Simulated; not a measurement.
**PtS-type CmAs**

Method: PBE+U (U_eff = 4 eV on Cm 5f), scalar-relativistic; collinear spin; PAW, 420 eV, Γ-centred 6×6×6 mesh, 0.05 eV Gaussian smearing; PAW files: the program's generated set soft_2.

```cif
data_structure
_symmetry_space_group_name_H-M 'P 1'
_symmetry_Int_Tables_number 1
_cell_length_a 4.2095
_cell_length_b 4.2095
_cell_length_c 7.8862
_cell_angle_alpha 90.000
_cell_angle_beta 90.000
_cell_angle_gamma 90.000
_cell_volume 139.74
loop_
_atom_site_label
_atom_site_type_symbol
_atom_site_fract_x
_atom_site_fract_y
_atom_site_fract_z
_atom_site_occupancy
Cm1 Cm 0.00000 0.50000 0.00000 1
Cm2 Cm 0.50000 0.00000 0.50000 1
As1 As 0.00000 0.00000 0.25000 1
As2 As 0.00000 0.00000 0.75000 1
```

The start was a prototype's sites filled with these elements. The Crystallography Open Database lists the compound in space group Fm-3m (rock salt), so this is a trial structure.

Magnetic state: ferromagnetic, site spin moments Cm 6.83; As -0.21 μB.

Path: Γ–X–M–Γ–Z–R–A–Z | X–R | M–A, with Γ = (0.000, 0.000, 0.000), X = (0.000, 0.500, 0.000), M = (0.500, 0.500, 0.000), Z = (0.000, 0.000, 0.500), R = (0.000, 0.500, 0.500), A = (0.500, 0.500, 0.500) in reciprocal vectors of the calculation's cell.

Bands as a text map, energy in eV from the Fermi level (dashes), each leg drawn with the same width, + spin up, o spin down, # both:
```
  5.57 |   o+oooo###oo o##+o  ooo #+###o++####oo+   ++   #ooooooo##  oooo  
  5.14 |oo#++  ooo  o#o#  o##ooo####+#oo o###oooooooo ++#+ooooooo##oooooooo
  4.71 |+#ooo#ooo#oo   o++   +##o#oooo+###+ooo oo+ + ooo ooooo ##oo    oo  
  4.29 |oo#ooo###oooo+++#o#o#ooo+   ++o   ooo o  #+o    o+#####oooo++##++++
  3.86 |+#oo#####+######ooo#o+++  ++  ###+#++####+++####+ ####+#+++##++++++
  3.43 |###+ ##oo#++ +   oo ##########  +#o##  #ooooo ooo#oo#+++###     ##o
  3.00 |#############oo#########oooooo##oo#####o + + o  #o##o######ooo##   
  2.57 |oo##############o####ooooooooo#####oo###########oo###oo##oo###ooo##
  2.14 |##ooo######ooooo###oo###o#####ooo########ooo#o#o###########oooo##oo
  1.71 |  ooo+++++#########oo o###++  ++#+++++##o   o#    +++++++++## #oo  
  1.29 |ooo#++   oo+#+ +# o# o+        o  oooo+ oooo  o       ooooo +++  oo
  0.86 |##+ #oooo   +###++ ###oooo    oo##++   ++  +++ o  oooo  +++#ooo##+ 
  0.43 |++##+      + + + +++#++++ ooooo++   + +  ++   + oo    ++        +++
  0.00 |oo#o++++-+++--+-+oo##oo#o###+++#oooo#++--------+++++++ooooo+++++---
 -0.43 |#########ooo#+++o   #####ooooo#+++++#oo#        oo####++++++       
 -0.86 | o    oo #   ###   #o   o+++++   +oo  # ##  ####++ooooooooo######o 
 -1.29 |######++## ##oo####oo###############o  #####  ####++#######ooo#####
 -1.71 |++####o######++#####+++   #      ######oooo ##    #########++++ ##o
 -2.14 |   +o +  o##     #         # +##      ####+#                      +
 -2.57 |    +####+  #   ##         ####o#oooo#+o###############oooo    o###
 -3.00 |     ooooo######  o       #    +#####o#+          ooooo########+   
 -3.43 |   o#+++++        +o    o#        ++++            +++++++++        
 -3.86 |oo#+               +ooo#+                                          
 -4.29 |++                  +++                                            
 -4.71 |                                                                   
 -5.14 |+++++++++++++++++++++++++++++++++++++++++++++++++++++++++++++++++++
 -5.57 |+++++++++++++++++++++++++++++++++++++++++++++++++++++++++++++++++++
 -6.00 |                                                                   
        Γ      X      M      Γ      Z      R      A      ZX       RM      A
```

Question: By these bands, is it a metal or an insulator, and if it has a gap, where are the band edges on this path?

Answer: A metal: bands cross the Fermi level.

Formal charges Cm³⁺, As³⁻ leave Cm³⁺ with an open 5f⁷ shell. The run still finds no gap: within 0.1 eV of the Fermi level the projected states are 55 % As 4p, 34 % Cm 6d.

 Spin–orbit coupling, which matters for such heavy elements, is left out. The run wasn't fully tested for a lower electronic state. Site moments are of spin, integrated over atomic spheres.

A run of the calculation behind this (4 atoms in its input, 2 SCF iterations) needed 90 s (wall time) on 2 threads of Arm Neoverse V2, with a peak memory of 1.7 GiB. The command was `dft run input.yaml --threads 2 --pin off --max-ram 3072MiB --backend cpu --events-out ev --progress --plain --runs-dir out`. The host was shared, and the program was a development build.
